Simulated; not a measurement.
**Is this LaTe4 stable against decomposition?**

Level of theory: DFT PBE, scalar-relativistic, plane waves, PAW. Settings: cutoff 420 eV, Γ-centred meshes spaced at most about 0.3 Å⁻¹, and about 0.25 Å⁻¹ or finer for metals (2π included), Gaussian smearing. No spin polarisation.

Energies over the elements count from the elements' standard structures at the same level, with no fitted energy shifts.

Temperature and zero-point effects are left out. Weakly bound directions are ill-defined at this level, which has no dispersion term (LaTe4 P4mm, LaTe3 Cmcm). These runs have no spin–orbit coupling, which can matter for Te. In LaTe4 P4mm an odd number of electrons in the primitive cell allows no gap without spin; a larger cell or a magnetic state could open one. The reference form of Te is held partly by dispersion forces, which this level lacks.

The competitors are the elements and 5 reference phases of this chemical system (from databases or known types: La2Te3, La3Te4, LaTe, LaTe2, LaTe3), relaxed at the same level; other known phases may be missing.

The candidate was reached from: random cell.

```cif
data_structure
_symmetry_space_group_name_H-M 'P4mm'
_symmetry_Int_Tables_number 99
_cell_length_a 4.5059
_cell_length_b 4.5059
_cell_length_c 9.2267
_cell_angle_alpha 90.000
_cell_angle_beta 90.000
_cell_angle_gamma 90.000
_cell_volume 187.33
loop_
_atom_site_label
_atom_site_type_symbol
_atom_site_symmetry_multiplicity
_atom_site_Wyckoff_symbol
_atom_site_fract_x
_atom_site_fract_y
_atom_site_fract_z
_atom_site_occupancy
La1 La 1 a 0.00000 0.00000 0.43082 1
Te1 Te 2 c 0.50000 0.00000 0.17793 1
Te2 Te 1 b 0.50000 0.50000 0.67565 1
Te3 Te 1 a 0.00000 0.00000 0.75834 1
```

Task: Where does it stand against these competitors?

Result: Not stable. Its formation energy is -0.578 eV/atom. The lowest competing mixture at this composition is this:

```csv
phase,space group,source,share of atoms,ΔE_f (eV/atom)
Te,-,element,0.2000,0.000
LaTe3,Cmcm (No. 63),Materials Project,0.8000,-1.085
```

The mixture lies at -0.868 eV/atom, and the candidate lies 0.29 eV/atom above it. The candidate matches no cell in the subsets of the Crystallography Open Database and the Materials Project at hand. A phase this far over the hull is unlikely to be made.
